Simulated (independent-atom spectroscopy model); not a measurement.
## In₂Ag: microprobe k-ratios

Material: In₂Ag, density 8.479 g/cm³ (from a cell in the Crystallography Open Database). k-ratios are calculated against notional pure-element standards by Monte Carlo with 8000 tracks; absorption is included, secondary fluorescence is not, and H to Be give no line.

Input settings:

```yaml
task: "epma"
elements: ["In", "Ag"]
counts: [2, 1]
density: 8.479   # g/cm^3
beam_energy: 10.0   # keV
take_off_angle: 40   # deg
```

Beam 10 keV at normal incidence, take-off angle 40°.

```csv
line,mass share (%),k-ratio,k / mass fraction,escaping fraction,mean depth (nm)
In Lα,68.0,0.672,0.99,0.95,89
Ag Lα,32.0,0.321,1.00,0.93,91
```

Run: 0.34 s of CPU time on 1 thread of Intel(R) Xeon(R) Processor @ 2.60GHz (shared host), peak memory 0.87 GiB. The time includes the standards where they had not yet been cached.
